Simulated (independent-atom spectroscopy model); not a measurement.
Computed as the mass-weighted sum of elemental attenuation coefficients from the Elam tables.

**Question.** What fraction of a narrow beam of 150 keV photons passes 0.25 mm of ThBC (density 9.289 g/cm³)?

**Answer.** The formula mass is 254.8 g/mol (xraylib weights).

```
element  atoms  mass fraction  μ/ρ (cm²/g)   product
     Th      1         0.9104        2.472     2.251
      B      1         0.0424       0.1244  0.005276
      C      1         0.0471       0.1347  0.006347
```

The sum is μ/ρ = 2.262 cm²/g, so μ = 21.01 cm⁻¹ and the transmission is exp(−μt) = 0.591.
